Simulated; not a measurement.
Input:

Input:
```yaml
crystal:
  lattice:
    - [3.146416731, 0.0, 0.0]
    - [0.0, 3.146416731, 0.0]
    - [0.0, 0.0, 8.812803128]
  atoms:
    - { symbol: Zr, position: [0.0, 0.5, 0.8702740677] }
    - { symbol: Zr, position: [0.5, 0.0, 0.1297259323] }
    - { symbol: Cd, position: [0.0, 0.5, 0.383681913] }
    - { symbol: Cd, position: [0.5, 0.0, 0.616318087] }
kpoints:
  mp_grid: { grid: [13, 13, 5] }
hamiltonian:
  xc: r2scan
  pseudopotentials: { kind: paw }
scf:
  occupations: { method: gaussian, width: 0.1 }
relax:
  f_tol: 0.01
  max_steps: 60
  cell: { stress_tol: 0.008 }
output: { eigenvalues: true }
```

Output (shortened):

```
Pseudopotential: Zr, paw, valence charge 12
Pseudopotential: Cd, paw, valence charge 20
Functional definition: r2SCAN
Crystal: 4 atoms, lattice volume = 87.246 Å³
Basis set: ecut = 500 eV, 2205 PW (Γ), exchange–correlation on 96×96×288 points (64 copies of the dense FFT grid, shifted against one another)
Bands: 39, of which v1, the nominal top of the filled ones, is band 32 counted from 1 (31 counted from 0)
Symmetry: 16 space group operations
Space group: P4/nmm (ITA 129), of the structure as read, at distance tolerance 4.4e-5 Å
k-points: 84 of 845
SCF 1 converged in 8 iterations: F = -24926.975079 eV  dr2 = 1.33e-8
relax step   1: F+E_penalty+E_count = -24926.97507920 eV  Δ(F+E_penalty+E_count) = +0.000e0 eV  max|allowed force component| = 4.692e-2 eV/Å  Δτ_max = 0.0000 Å  P = -0.047 GPa  Ω = 87.246 Å³  (8 SCF iters, dr2 threshold 1.00e-7 eV, accepted)
Crystal: 4 atoms, lattice volume = 87.105 Å³
Basis set: ecut = 500 eV, 2213 PW (Γ), exchange–correlation on 96×96×288 points (64 copies of the dense FFT grid, shifted against one another)
SCF 2 converged in 8 iterations: F = -24926.975956 eV  dr2 = 7.16e-8
relax step   2: F+E_penalty+E_count = -24926.97595591 eV  Δ(F+E_penalty+E_count) = -8.767e-4 eV  max|allowed force component| = 9.141e-2 eV/Å  Δτ_max = 0.0157 Å  P = +0.260 GPa  Ω = 87.105 Å³  energy of the carried Pulay correction = +8.927e-5 eV  (8 SCF …
Crystal: 4 atoms, lattice volume = 87.330 Å³
SCF 3 converged in 6 iterations: F = -24926.977210 eV  dr2 = 2.08e-7
relax step   3: F+E_penalty+E_count = -24926.97721016 eV  Δ(F+E_penalty+E_count) = -1.254e-3 eV  max|allowed force component| = 2.541e-2 eV/Å  Δτ_max = 0.0033 Å  P = -0.043 GPa  Ω = 87.330 Å³  energy of the carried Pulay correction = -5.270e-5 eV  (6 SCF …
Crystal: 4 atoms, lattice volume = 87.264 Å³
Basis set: ecut = 500 eV, 2221 PW (Γ), exchange–correlation on 96×96×288 points (64 copies of the dense FFT grid, shifted against one another)
SCF 4 converged in 6 iterations: F = -24926.977699 eV  dr2 = 5.04e-8
relax step   4: F+E_penalty+E_count = -24926.97769874 eV  Δ(F+E_penalty+E_count) = -4.886e-4 eV  max|allowed force component| = 1.450e-2 eV/Å  Δτ_max = 0.0018 Å  P = -0.014 GPa  Ω = 87.264 Å³  energy of the carried Pulay correction = -1.117e-5 eV  (6 SCF …
Crystal: 4 atoms, lattice volume = 87.278 Å³
SCF 5 converged in 7 iterations: F = -24926.977756 eV  dr2 = 3.63e-9
relax step   5: F+E_penalty+E_count = -24926.97775609 eV  Δ(F+E_penalty+E_count) = -5.734e-5 eV  max|allowed force component| = 5.761e-3 eV/Å  Δτ_max = 0.0024 Å  P = -0.024 GPa  Ω = 87.278 Å³  energy of the carried Pulay correction = -2.041e-5 eV  (7 SCF …
Crystal: 4 atoms, lattice volume = 87.305 Å³
Basis set: ecut = 500 eV, 2229 PW (Γ), exchange–correlation on 96×96×288 points (64 copies of the dense FFT grid, shifted against one another)
SCF 6 converged in 10 iterations: F = -24926.977722 eV  dr2 = 1.28e-9
relax step   6: F+E_penalty+E_count = -24926.97772202 eV  Δ(F+E_penalty+E_count) = +3.407e-5 eV  max|allowed force component| = 1.372e-2 eV/Å  Δτ_max = 0.0035 Å  P = -0.029 GPa  Ω = 87.305 Å³  energy of the carried Pulay correction = -3.723e-5 eV  (10 SCF …
Crystal: 4 atoms, lattice volume = 87.266 Å³
SCF 7 converged in 11 iterations: F = -24926.977779 eV  dr2 = 2.23e-13
relax step   7: F+E_penalty+E_count = -24926.97777938 eV  Δ(F+E_penalty+E_count) = -2.329e-5 eV  max|allowed force component| = 7.704e-4 eV/Å  Δτ_max = 0.0013 Å  P = -0.002 GPa  Ω = 87.266 Å³  energy of the carried Pulay correction = -1.262e-5 eV  (11 SCF iters, accepted)
Crystal: 4 atoms, lattice volume = 87.266 Å³
SCF 8 converged in 6 iterations: F = -24926.977813 eV  dr2 = 3.19e-13
relax step   8: F+E_penalty+E_count = -24926.97781298 eV  Δ(F+E_penalty+E_count) = -3.360e-5 eV  max|allowed force component| = 7.539e-4 eV/Å  Δτ_max = 0.0000 Å  P = -0.002 GPa  Ω = 87.266 Å³  stress off target by 8.66e-3 GPa  SCF on the basis re-selected at …
Crystal: 4 atoms, lattice volume = 87.264 Å³
SCF 9 converged in 9 iterations: F = -24926.977819 eV  dr2 = 9.87e-11
relax step   9: F+E_penalty+E_count = -24926.97781889 eV  Δ(F+E_penalty+E_count) = -5.914e-6 eV  max|allowed force component| = 2.790e-4 eV/Å  Δτ_max = 0.0007 Å  P = +0.002 GPa  Ω = 87.264 Å³  energy of the carried Pulay correction = +2.062e-6 eV  (9 SCF …
Crystal: 4 atoms, lattice volume = 87.264 Å³
SCF 10 converged in 5 iterations: F = -24926.977824 eV  dr2 = 3.88e-13
relax step  10: F+E_penalty+E_count = -24926.97782392 eV  Δ(F+E_penalty+E_count) = -5.030e-6 eV  max|allowed force component| = 2.761e-4 eV/Å  Δτ_max = 0.0000 Å  P = +0.002 GPa  Ω = 87.264 Å³  stress off target by 4.00e-3 GPa  SCF on the basis re-selected at …
SCF converged after 5 iterations
Stability not checked: this state was not tested for a lower state beside it, because too few of the mixer's solves of this state at the end of the SCF gave a …
Free energy (F): -24926.977824 eV
Harris-Foulkes:  -24926.977824 eV  (|F-HF|=1.09e-11)
Internal energy: -24926.964185 eV  (E = F + TS)
E sigma→0 (E₀):  -24926.971004 eV
Entropy (-TS):   -0.013639 eV (-3.410 meV/atom)
Fermi energy:    14.693962 eV
--- Per-component energies (eV) ---
  E_band       = -1025.214163
  E_kinetic    = 1674.229285
  E_local      = -8426.726728  (includes V_loc(G=0)·N_el)
  E_nonlocal   = 224.289588
  E_hartree    = 3817.682178
  E_xc         = -649.264088
  E_vxc        = -916.759767  (∫ρ·V_xc dr)
  E_paw        = -14148.997024  (= ΣΔE_a)
  E_vpaw       = -1275.945127  (= ΣTr[D̂ρ^β])
  E_aug_tail   = 0.000029  (compensation charges beyond the density's cutoff)
  E_vtau       = 60.334241  (kinetic-family band-sum trace: ∫τ·v_τ [+ j·A + Jᵃ·Aᵃ] dr)
  E_ewald      = -7416.718401
  E_core_change = -1.459025  (= ΣΔE_core)
  E_smearing   = -0.013639  (= −TS)
  E_closure    =  0.000000  (closes the sum)
  Σ components = -24926.977824   (vs F -24926.977824, Δ=0.00e0)
--- Forces (eV/Å), atoms counted from 1 ---
  atom   1  Zr     0.00000000     0.00000000     0.00015523
  atom   2  Zr     0.00000000     0.00000000    -0.00015523
  atom   3  Cd     0.00000000     0.00000000     0.00027607
  atom   4  Cd     0.00000000     0.00000000    -0.00027607
  max |Σ_I F_I| component: 1.73e-18 eV/Å
--- Stress (GPa, compression-positive) ---
        0.000698       0.000000       0.000000
        0.000000       0.000698       0.000000
        0.000000       0.000000       0.003996
  P = ⅓ Tr σ = 0.0018 GPa (0.018 kbar)
--- Band table (eV; the first three rows and the last of 84) ---
  k-point 0: bands = ["-91.1794", "-91.1765", "-51.3088", "-51.2999", "-51.2999", "-51.2889", "-51.2889", "-51.2853", "-35.8598", "-35.7517", "-13.4561", "-12.9354", "-12.8872", "-12.8872", "-12.7123", "-12.7123", "4.6233", "4.7912", "5.0476", "5.3638", …
  k-point 1: bands = ["-91.1794", "-91.1765", "-51.3088", "-51.2999", "-51.2999", "-51.2889", "-51.2889", "-51.2853", "-35.8598", "-35.7517", "-13.4560", "-12.9355", "-12.8872", "-12.8872", "-12.7123", "-12.7123", "4.6234", "4.7924", "5.0474", "5.3640", …
  k-point 2: bands = ["-91.1794", "-91.1765", "-51.3088", "-51.2999", "-51.2999", "-51.2889", "-51.2889", "-51.2853", "-35.8598", "-35.7517", "-13.4559", "-12.9356", "-12.8872", "-12.8872", "-12.7122", "-12.7122", "4.6236", "4.7944", "5.0472", "5.3642", …
  k-point 83: bands = ["-91.1759", "-91.1759", "-51.3208", "-51.3208", "-51.3060", "-51.3056", "-51.2939", "-51.2934", "-35.6731", "-35.6715", "-13.5277", "-13.5261", "-13.2411", "-13.2310", "-13.0384", "-13.0270", "4.7672", "4.7710", "4.7928", "4.8019", …
--- Relaxed structure (8 steps of the walk, 7 accepted, 2 SCFs on fresh bases) ---
  F+E_penalty+E_count = -24926.97782392 eV   max|allowed force component| = 2.761e-4 eV/Å   (the final SCF, on the basis selected at the relaxed cell)
  cell:  # Å, volume = 87.2642 Å³
    - [3.122588539807132, 0.0, 0.0]
    - [0.0, 3.122588539807132, 0.0]
    - [0.0, 0.0, 8.949660487009432]
  atoms:
    - { symbol: Zr, position: [0.0, 0.49999999999999994, 0.8721542458081822] }
    - { symbol: Zr, position: [0.49999999999999994, 0.0, 0.12784575419181782] }
    - { symbol: Cd, position: [0.0, 0.49999999999999994, 0.38195775445395713] }
    - { symbol: Cd, position: [0.49999999999999994, 0.0, 0.6180422455460428] }
```

Cost: very roughly 4 core-minutes on shared cores.

The first step of the workflow began from a Materials Project structure, measured or hypothetical; the Crystallography Open Database copy checked does not list it. With Zr and Cd taken as one species the cell is close to the higher symmetry Fm-3m (a slightly distorted fcc lattice), so it may be an ordered model of a mixed-site phase. Its standing as an ambient phase is unchecked. The r²SCAN relaxation kept the symmetry of its start; whether a distortion lowers the energy is not shown. No spin polarisation was allowed. Spin–orbit coupling is left out wherever it is not named.

Potentials: the later of the program's two PAW sets.

The program is a plane-wave DFT code.
